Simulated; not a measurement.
ZrSiO$_{4}$:
```
CELL_PARAMETERS angstrom
     -3.31180     3.31180     2.99435
      3.31180    -3.31180     2.99435
      3.31180     3.31180    -2.99435
ATOMIC_POSITIONS crystal
  Zr 0.75000 0.25000 0.50000
  Zr 0.00000 0.00000 0.00000
  Si 0.25000 0.75000 0.50000
  Si 0.50000 0.50000 0.00000
  O  0.13687 0.32090 0.81597
  O  0.07090 0.75493 0.68403
  O  0.50493 0.32090 0.18403
  O  0.07090 0.38687 0.31597
  O  0.61313 0.92910 0.68403
  O  0.67910 0.86313 0.18403
  O  0.24507 0.92910 0.31597
  O  0.67910 0.49507 0.81597
```

Cartesian axes are those of the cell as given.

Question: Give the high-frequency dielectric tensor and the Born effective charge tensors of the independent atoms from DFPT, the unnamed program at the r²SCAN level (PAW).

Answer: 
ε∞:
```
3.81  0.00  0.00
0.00  3.81  0.00
0.00  0.00  4.01
```
Z* of atom 1 (Zr), rows: field, columns: displacement, in e:
```
5.41  0.00  0.00
0.00  5.41  0.00
0.00  0.00  4.68
```
Z* of atom 3 (Si), rows: field, columns: displacement, in e:
```
3.22  0.00  0.00
0.00  3.22  0.00
0.00  0.00  4.40
```
Z* of atom 5 (O), rows: field, columns: displacement, in e:
```
-1.16   0.00   0.00
 0.00  -3.16  -0.35
 0.00  -0.18  -2.27
```

Static charges for comparison (Bader): Zr1 +2.77, Si3 +3.32, O5 -1.52 e. Born charges measure polarisation by displacement and can exceed these by far.

Space group I4_1/amd. Symmetry was held in the r²SCAN relaxation; of distortions, only those at the zone centre were tested. No spin polarisation was allowed. Spin–orbit coupling is left out wherever it is not named.

Potentials: the later of the program's two PAW sets.
